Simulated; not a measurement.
With PBE in a plane-wave PAW code, SnRu3C in the anti-perovskite structure (Pm-3m) relaxes to a = 4.091 Å. Sn has 12 nearest neighbours from 2.89 Å (cuboctahedral); C has 6 nearest neighbours from 2.05 Å (octahedral). Its formation energy from the elements is 0.060 eV/atom, with no fitted shifts.

Electronic character: metallic (no gap). Gap from PBE with spin–orbit coupling: none (metallic).

The bulk modulus is 246 GPa.

The start of the workflow was typed in or built on a structure type; neither database checked (COD, Materials Project) lists it. Its standing as an ambient phase is unchecked. Symmetry was held in the PBE relaxation; whether a distortion lowers the energy is not shown. No spin polarisation was allowed. The references are the lowest solids computed at this level, not always the standard phases. Spin–orbit coupling is left out wherever it is not named.

Potentials: the earlier of the program's two PAW sets.
